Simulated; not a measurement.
The relaxed structure here is a generated cell of Be: the first start was made by placing the elements on the sites of a structure type, and the end was not matched to a known phase here, so it may be hypothetical. Known forms of Be include space group No. 194.

A relaxed structure of Be. Level of theory: PBE (plane waves to 420 eV, PAW, scalar-relativistic).

```xyz
1
Lattice="0.0000 1.5788 1.5788 1.5788 0.0000 1.5788 1.5788 1.5788 0.0000" Properties=species:S:1:pos:R:3 pbc="T T T"
Be     0.0000     0.0000     0.0000
```

Q: Find the space group and the Wyckoff positions (tolerance 0.01 Å).

A: Space group Fm-3m (No. 225); a = b = c = 3.158 Å, α = β = γ = 90.00°

```json
[
 {"atom": "Be", "site": "4a", "symmetry": "m-3m", "x": "0.0000", "y": "0.0000", "z": "0.0000"}
]
```

This is the fcc (Cu type).

Q: Give the shortest distances between elements (the closest pairs, up to four, under 3.6 Å).

A: Be–Be 2.23 Å.

```json
{
 "volume_per_atom": "7.87 Å³",
 "band_gap": "no gap (metallic)",
 "Density of states at the Fermi level": "about 0.14 states/eV/atom (0.05 eV Fermi–Dirac broadening, 25×25×25 k-mesh)"
}
```

No spin polarisation in the result.

The run could not lose the symmetry of its start: the end is stationary, and may be a saddle point rather than a minimum.
